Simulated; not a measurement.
Data:

ZrGa$_{5}$Co:
```cif
data_CoGa5Zr
_chemical_formula_sum 'Zr1 Ga5 Co1'
_space_group_name_H-M_alt 'P 1'
_space_group_IT_number 1
_cell_length_a 4.09553
_cell_length_b 4.09553
_cell_length_c 6.60644
_cell_angle_alpha 90.000
_cell_angle_beta 90.000
_cell_angle_gamma 90.000
loop_
_space_group_symop_operation_xyz
  'x, y, z'
loop_
_atom_site_label
_atom_site_type_symbol
_atom_site_fract_x
_atom_site_fract_y
_atom_site_fract_z
_atom_site_occupancy
Zr1 Zr 0.00000 0.00000 0.00000 1
Ga1 Ga 0.00000 0.50000 0.30587 1
Ga2 Ga 0.00000 0.50000 0.69413 1
Ga3 Ga 0.50000 0.00000 0.30587 1
Ga4 Ga 0.50000 0.00000 0.69413 1
Ga5 Ga 0.50000 0.50000 0.00000 1
Co1 Co 0.00000 0.00000 0.50000 1
```

This is the r²SCAN-relaxed structure.

Question: All from plane-wave PAW r²SCAN, unless another level is named. Estimate the density of states at the Fermi level.

Answer: 0.34 states/eV per atom (mean over ±0.08 eV).

Question: And the formation energy from the elements (no fitted shifts)?

Answer: -415 meV/atom.

Space group P4/mmm. The first step of the workflow began from a Materials Project structure, measured or hypothetical; the Crystallography Open Database copy checked does not list it. Whether it is the stable phase at ambient conditions was not checked. The cell was relaxed with r²SCAN under the symmetry of its start; its stability against distortions is not shown here. The run is not spin-polarised. The references are the lowest solids computed at this level, not always the standard phases. Spin–orbit coupling is left out wherever it is not named.

Potentials: the later of the program's two PAW sets.
